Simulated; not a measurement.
A starting guess for Sc:

```yaml
crystal:
  lattice:
    - [3.31426, 0.00000, 0.00000]
    - [-1.65713, 2.87023, 0.00000]
    - [0.00000, 0.00000, 10.51227]
  atoms:
    - { symbol: Sc, position: [0.00000, 0.00000, 0.00000] }
    - { symbol: Sc, position: [0.00000, 0.00000, 0.50000] }
    - { symbol: Sc, position: [0.33333, 0.66667, 0.25000] }
    - { symbol: Sc, position: [0.66667, 0.33333, 0.75000] }
```

### Question
What pressure does plane-wave PAW PBE find here?

### Answer
-0.8 GPa.

### Question
Cell and atoms are relaxed under the start's symmetry. What changes?

### Answer
The volume shrinks by 1.5 % and the energy changes by -1 meV/atom; space group P6_3/mmc. Structure at the end of this first relaxation, on a coarse k-mesh:
```yaml
crystal:
  lattice:
    - [3.29252, 0.00000, 0.00000]
    - [-1.64626, 2.85141, 0.00000]
    - [0.00000, 0.00000, 10.49148]
  atoms:
    - { symbol: Sc, position: [0.00000, 0.00000, 0.00000] }
    - { symbol: Sc, position: [0.00000, 0.00000, 0.50000] }
    - { symbol: Sc, position: [0.33333, 0.66667, 0.25000] }
    - { symbol: Sc, position: [0.66667, 0.33333, 0.75000] }
```

The start of the workflow was typed in or built on a structure type. Its sites differ from those of the usual phase in this space group: another stacking or structure type. Symmetry was held in the PBE relaxation; whether a distortion lowers the energy is not shown. No spin polarisation was allowed.

Potentials: the earlier of the program's two PAW sets.
